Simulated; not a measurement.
GaRh3C:
```cif
data_CGaRh3
_chemical_formula_sum 'Ga1 Rh3 C1'
_space_group_name_H-M_alt 'Pm-3m'
_space_group_IT_number 221
_space_group_name_Hall '-P 4 2 3'
_cell_length_a 4.01431
_cell_length_b 4.01431
_cell_length_c 4.01431
_cell_angle_alpha 90.000
_cell_angle_beta 90.000
_cell_angle_gamma 90.000
loop_
_atom_site_label
_atom_site_type_symbol
_atom_site_symmetry_multiplicity
_atom_site_Wyckoff_symbol
_atom_site_fract_x
_atom_site_fract_y
_atom_site_fract_z
_atom_site_occupancy
Ga1 Ga 1 a 0.00000 0.00000 0.00000 1
Rh1 Rh 3 c 0.00000 0.50000 0.50000 1
C1 C 1 b 0.50000 0.50000 0.50000 1
```

Relaxed with r²SCAN.

Task: Tabulate the valence density and the electron localisation function along the shortest Ga–Rh contact (2.84 Å), r²SCAN (plane waves, PAW).

Result: 

| distance from Ga (Å) | density (e/Å³) | ELF |
|---|---|---|
| 0.28 | 21.66 | 0.03 |
| 0.43 | 8.03 | 0.04 |
| 0.57 | 2.55 | 0.10 |
| 0.71 | 0.97 | 0.19 |
| 0.85 | 0.50 | 0.23 |
| 0.99 | 0.33 | 0.23 |
| 1.14 | 0.26 | 0.26 |
| 1.28 | 0.23 | 0.30 |
| 1.42 | 0.24 | 0.28 |
| 1.56 | 0.29 | 0.24 |
| 1.70 | 0.42 | 0.25 |
| 1.85 | 0.72 | 0.32 |
| 1.99 | 1.44 | 0.44 |
| 2.13 | 3.26 | 0.56 |
| 2.27 | 5.84 | 0.64 |
| 2.41 | 8.76 | 0.68 |
| 2.55 | 11.64 | 0.71 |

The density is the valence pseudo-density with augmentation charge, so density and ELF within about 1 Å of a nucleus are not all-electron values.

The start of the workflow was typed in or built on a structure type; neither database checked (COD, Materials Project) lists it. Whether it is the stable phase at ambient conditions was not checked. The r²SCAN relaxation kept the symmetry of its start; whether a distortion lowers the energy is not shown. No spin polarisation was allowed.

Potentials: the earlier of the program's two PAW sets. The files were generated under PBE; for other functionals the program regenerates the frozen cores, and for LDA and PBEsol the local potential too.
